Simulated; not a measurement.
EuMn₂As₂:
```xyz
5
Lattice="4.2882 0.0000 0.0000 -2.1441 3.7137 0.0000 0.0000 0.0000 7.1724" Properties=species:S:1:pos:R:3 pbc="T T T"
As     0.0000     2.4758     1.8633
As     2.1441     1.2379     5.3091
Eu     0.0000     0.0000     0.0000
Mn     0.0000     2.4758     4.5053
Mn     2.1441     1.2379     2.6672
```
Starting moments (μB, in the order of the atoms As As Eu Mn Mn): 0.0 0.0 7.2 4.5 4.5.

Relaxed with r²SCAN. Special points in fractions of this cell's reciprocal vectors: Γ (0.000, 0.000, 0.000); M (0.500, 0.000, 0.000); K (0.333, 0.333, 0.000); A (0.000, 0.000, 0.500); L (0.500, 0.000, 0.500); H (0.333, 0.333, 0.500).

### Question
List the band energies nearest the Fermi level at these points for DFT-r²SCAN with PAW potentials.

### Answer
In eV from the Fermi level; about four levels below and three above (degenerate sets whole), none deeper than 8.9 eV; points with the same levels are listed once.

| k | below | above |
|---|---|---|
| Γ ↑ | -0.38 -0.38 -0.36 -0.34 | 0.70 0.80 0.80 |
| M ↑ | -0.35 -0.33 -0.27 -0.22 | 1.22 3.25 3.36 |
| K ↑ | -0.35 -0.33 -0.33 -0.29 | 2.94 3.30 3.30 |
| A ↑ | -0.39 -0.39 -0.34 -0.30 | 0.25 0.25 1.39 |
| L ↑ | -0.36 -0.35 -0.30 0.00 | 0.02 0.87 2.36 |
| H ↑ | -0.36 -0.36 -0.36 -0.32 -0.32 -0.30 | 2.29 2.29 3.38 |
| Γ ↓ | -2.76 -2.76 -2.46 -2.46 -2.24 | 0.46 0.46 1.25 |
| M ↓ | -2.87 -2.75 -2.53 -0.40 | 0.57 0.70 1.09 |
| K ↓ | -2.91 -2.73 -2.73 -0.11 | 0.54 0.86 0.86 |
| A ↓ | -2.83 -2.83 -2.37 -2.37 | 0.74 0.74 1.29 1.29 |
| L ↓ | -2.96 -2.86 -2.49 -2.40 | 0.19 0.26 0.48 |
| H ↓ | -3.67 -3.49 -2.69 -2.69 | 0.03 0.62 0.62 |

Space group P-3m1. The workflow started from an entry of the Crystallography Open Database (COD). Its standing as an ambient phase is unchecked. Symmetry was held in the r²SCAN relaxation; whether a distortion lowers the energy is not shown. The final state is ferromagnetic, the only order run, not a proven ground state. Caveat: open 4f shells can settle in a state that is not the lowest. The program gave a warning on the electronic state, which may not be the lowest. No Hubbard U is applied. Scalar-relativistic: spin–orbit coupling is off unless named, which matters more the heavier the elements.

Potentials: the later of the program's two PAW sets.
